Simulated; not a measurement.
## Zr2Au and its competing phases

Theory: DFT PBE, scalar-relativistic, plane waves, PAW. Settings: cutoff 420 eV, Γ-centred meshes spaced at most about 0.3 Å⁻¹, and about 0.25 Å⁻¹ or finer for metals (2π included), Gaussian smearing. No spin polarisation.

Formation energies are uncorrected and refer to the elements' standard structures at the same level.

All energies are static (0 K, no zero-point motion). These runs have no spin–orbit coupling, which can matter for Au.

The competitors are the elements and 6 reference phases of this chemical system (from databases or known types: Zr2Au, Zr3Au, ZrAu, ZrAu2, ZrAu3, ZrAu4), relaxed at the same level; other known phases may be missing.

The candidate was reached from: close-packed layers stacked ABC.

```
Zr Au
1.0
     3.31067    0.00000    0.00000
    -1.65533    2.86712    0.00000
     0.00000    0.00000    6.94834
Zr Au
2 1
Direct
  0.33333 0.66667 0.32548
  0.66667 0.33333 0.67452
  0.00000 0.00000 0.00000
```

**Question.** Is it stable, and against what?

**Answer.** Not the lowest form: another structure of the same formula lies lower. Its formation energy is -0.234 eV/atom. The lowest competing phase at this composition is this:

| phase | space group | source | share of atoms | ΔE_f (eV/atom) |
| --- | --- | --- | --- | --- |
| Zr2Au | I4/mmm (No. 139) | COD | 1.0000 | -0.432 |

The candidate lies 198 meV/atom above this phase. The candidate matches no cell in the subsets of the Crystallography Open Database and the Materials Project at hand. It is metastable at best. Whether it is a true minimum wasn't tested by phonons. 
